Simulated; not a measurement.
## CuI: computed property card

CuI:
```yaml
crystal:
  lattice:
    - [4.25890, 0.00000, 0.00000]
    - [0.00000, 8.51776, 0.00000]
    - [-4.25851, 0.00000, 6.02215]
  atoms:
    - { symbol: Cu, position: [0.80545, 0.37457, 0.26771] }
    - { symbol: Cu, position: [0.80545, 0.62543, 0.76771] }
    - { symbol: Cu, position: [0.80378, 0.87527, 0.26874] }
    - { symbol: Cu, position: [0.80378, 0.12473, 0.76874] }
    - { symbol: I, position: [0.05503, 0.37517, 0.01795] }
    - { symbol: I, position: [0.05503, 0.62483, 0.51795] }
    - { symbol: I, position: [0.05445, 0.87489, 0.01851] }
    - { symbol: I, position: [0.05445, 0.12511, 0.51851] }
```

Space group Pc (No. 7), nearly zinc blende; conventional cell a = 4.259 Å, b = 8.518 Å, c = 7.376 Å, α = γ = 90.00°, β = 125.27°.

Method: the unnamed program at the r²SCAN level (PAW). Structure relaxed to zero pressure with the same functional. Other levels are named where they apply.

Cell and energy:

- Volume per atom = 27.31 Å³
- Density = 5.79 g/cm³
- Formation energy from the elements (no fitted shifts) = -19 kJ/mol of atoms

Electronic structure:

- Band gap: 1.67 eV (direct)
- Valence-band maximum: at Γ
- Conduction-band minimum: at Γ
- Electron effective mass: 0.18 mₑ (isotropic)
- Hole effective mass, band 3 of 3 at the edge: 0.22 along x, 0.22 along y (mₑ)

Mechanics:

Bulk modulus (Birch–Murnaghan fit): 43.8 GPa
Pressure derivative B′: 5.2

Charges:

Bader charges: Cu +0.38, I -0.38 to -0.37 e

The cell lies within 0.08 Å of space group F-43m (zinc blende), so the lower symmetry may be a remainder of the relaxation. Symmetry was held in the r²SCAN relaxation. No spin polarisation was allowed. The references are the lowest solids computed at this level, not always the standard phases. Scalar-relativistic: spin–orbit coupling is off unless named, which matters more the heavier the elements.

Potentials: the later of the program's two PAW sets.
